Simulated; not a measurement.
## Sb$_{2}$PdF$_{12}$: input and output

input.yaml

```yaml
crystal:
  lattice:
    - [5.13495623, 0.0, 0.0]
    - [2.24639583, 4.88176642, 0.0]
    - [0.14759021, 2.26551405, 8.32535221]
  atoms:
    - { symbol: Pd, position: [0.5, 0.5, 0.5] }
    - { symbol: Sb, position: [0.73221, 0.01298, 0.234] }
    - { symbol: Sb, position: [0.26779, 0.98702, 0.766] }
    - { symbol: F, position: [0.3479, 0.2279, 0.2258] }
    - { symbol: F, position: [0.6521, 0.7721, 0.7742] }
    - { symbol: F, position: [0.7739, 0.2253, 0.3719] }
    - { symbol: F, position: [0.2261, 0.7747, 0.6281] }
    - { symbol: F, position: [0.6906, 0.773, 0.1338] }
    - { symbol: F, position: [0.3094, 0.227, 0.8662] }
    - { symbol: F, position: [0.7935, 0.2401, 0.0606] }
    - { symbol: F, position: [0.2065, 0.7599, 0.9394] }
    - { symbol: F, position: [0.6922, 0.7728, 0.431] }
    - { symbol: F, position: [0.3078, 0.2272, 0.569] }
    - { symbol: F, position: [0.1209, 0.792, 0.2899] }
    - { symbol: F, position: [0.8791, 0.208, 0.7101] }
kpoints:
  mp_grid: { grid: [4, 4, 2], shift: [0.5, 0.5, 0.0] }
magnetization:
  spin_polarized: false
scf:
  occupations: { method: fermi_dirac, width: 0.0558 }
  lower_state_search: "off"
  max_iter: 200
hamiltonian:
  pseudopotentials: { kind: paw }
  xc: r2scan
  hubbard:
    projectors: all-electron-ortho-atomic
    sites: [{ species: Pd, l: d, u_eff: 3.97 }]
basis:
  ecutwfc: 500
  fft_grid_basis: typed
output:
  forces: true
  stress: true
  eigenvalues: true
  populations: true
  elf: true
  write_potential: true
  volumetric_format: npy
  dos:
    e_range: [-12, 8]
    de: 0.05
    projected: { site_lists: { F: [F], Pd: [Pd], Sb: [Sb] } }
checkpoint:
  read: saved_state
```

Run as

```sh
dft run input.yaml --threads 1 --pin off --max-ram 2560MiB --backend cpu --events-out ev --progress --plain --runs-dir out
```

The run starts from an earlier solution of this cell. 

Parts of the output:

```
Pd: projections on atomic orbitals take those of the free atom [Ar 3d10] 4s2 4p6 4d10, of charge +0.00 (hamiltonian.pseudopotentials.projection_atoms); the dataset's partial waves leave at most 1.0e-5 of an orbital's norm unspanned inside its sphere
Sb: projections on atomic orbitals take those of the free atom [Kr] 4d10 5s2 5p3, of charge +0.00 (hamiltonian.pseudopotentials.projection_atoms); the dataset's partial waves leave at most 3.6e-6 of an orbital's norm unspanned inside its sphere
F: projections on atomic orbitals take those of the free atom [He] 2s2 2p5, of charge +0.00 (hamiltonian.pseudopotentials.projection_atoms); the dataset's partial waves leave at most 1.6e-8 of an orbital's norm unspanned inside its sphere
Pseudopotentials: kind: paw
Pseudopotential: Pd, paw, valence charge 18, recommended cutoff 500 eV (meta_gga), Pd.paw
Pseudopotential: Sb, paw, valence charge 15, recommended cutoff 500 eV (meta_gga), Sb.paw
Pseudopotential: F, paw, valence charge 7, recommended cutoff 500 eV (meta_gga), F.paw
Functional definition: r2SCAN
  exchange = r2scan_x(k0 = k0, k1 = k1, a1 = a1)
  correlation = r2scan_c
Crystal: 15 atoms, lattice volume = 208.697 Å³
Basis set: ecut = 500 eV, 5313 PW (Γ), exchange–correlation on 160×160×256 points (64 copies of the dense FFT grid, shifted against one another)
Bands: 81, of which v1, the nominal top of the filled ones, is band 66 counted from 1 (65 counted from 0)
Symmetry: 2 space group operations
Space group: P-1 (ITA 2), of the structure as read, at distance tolerance 5.9e-5 Å
k-points: 16 of 32
Initial density: read from a saved state, or passed on in memory by an earlier SCF of this step, an earlier step, the calling program or the single point that the run made first
Functional: x = r2scan, c = r2scan; τ floored in thin density (d = 2e-4 eV/Å³)
SCF iter   1: F=-29697.5252 eV  Δρ=2.24e-2  dr2=6.36e-2  dr2_τ=3.95e-2
SCF iter   2: F=-29697.5554 eV  Δρ=1.15e-2  dr2=1.70e-2  dr2_τ=1.27e0
SCF iter   3: F=-29697.5669 eV  Δρ=1.29e-3  dr2=1.97e-3  dr2_τ=3.45e-4  defer=10
SCF iter   4: F=-29697.5678 eV  Δρ=3.40e-4  dr2=2.23e-4  dr2_τ=3.25e-5  defer=10
SCF iter   5: F=-29697.5678 eV  Δρ=1.76e-4  dr2=5.85e-5  dr2_τ=5.97e-6  defer=10
SCF iter   6: F=-29697.5680 eV  Δρ=9.66e-5  dr2=1.75e-5  dr2_τ=1.37e-6  defer=10
SCF iter   7: F=-29697.5681 eV  Δρ=1.93e-5  dr2=3.29e-7  dr2_τ=6.20e-8  defer=10
SCF iter   8: F=-29697.5681 eV  Δρ=1.05e-5  dr2=9.41e-8  dr2_τ=8.14e-9
Free energy (F): -29697.5681 eV
Harris-Foulkes:  -29697.5681 eV  (|F-HF|=2.52e-8)
Internal energy: -29697.5681 eV  (E = F + TS)
E sigma→0 (E₀):  -29697.5681 eV
Entropy (-TS):    0.0000 eV (-0.000 meV/atom)
Fermi energy:    2.9290 eV
--- Per-component energies (eV) ---
  E_band       = -1589.3498
  E_kinetic    = 3430.8585
  E_local      = -15465.5634  (includes V_loc(G=0)·N_el)
  E_nonlocal   = 1849.1750
  E_hartree    = 6269.9500
  E_xc         = -1357.3226
  E_vxc        = -1818.6203  (∫ρ·V_xc dr)
  E_hubbard    = 0.9224  (on-site DFT+U / exact-exchange correction)
  E_vhub       = -14.8988  (the Hubbard potential's part of the band-sum identity)
  E_paw        = -15442.4442  (= ΣΔE_a)
  E_vpaw       = -2241.9863  (= ΣTr[D̂ρ^β])
  E_aug_tail   = 0.0124  (compensation charges beyond the density's cutoff)
  E_vtau       = 131.7871  (kinetic-family band-sum trace: ∫τ·v_τ [+ j·A + Jᵃ·Aᵃ] dr)
  E_ewald      = -8983.3394
  E_core_change = 0.1833  (= ΣΔE_core)
  E_smearing   =  0.0000  (= −TS)
--- Stress (GPa, compression-positive) ---
        9.0953      -0.4419       1.4708
       -0.4419       9.3297      -0.4870
        1.4708      -0.4870      10.4708
  P = ⅓ Tr σ = 9.6319 GPa (96.319 kbar)
--- Löwdin populations: 15 sites ---
  site symbol       q [e]
     0     Pd     16.4314
     1     Sb     12.1604
     2     Sb     12.1604
     3      F      7.5347
     4      F      7.5347
     5      F      7.5516
     6      F      7.5516
     7      F      7.5295
     8      F      7.5295
     9      F      7.5168
    10      F      7.5168
    11      F      7.5508
    12      F      7.5508
    13      F      7.5736
    14      F      7.5736
  spilling = 0.0056 (of n_electrons = 132.0000)
```

Origin: a known structure type with other elements, at an estimated volume, so it need not be a known compound. Caveats: a Hubbard term without moments, so a magnetic state may lie lower; atoms or cell far from equilibrium.

It took 28 s on 1 thread of Intel(R) Xeon(R) 6975P-C (Granite Rapids), with other jobs on the host, peak memory 1.2 GiB, starting from a saved density.
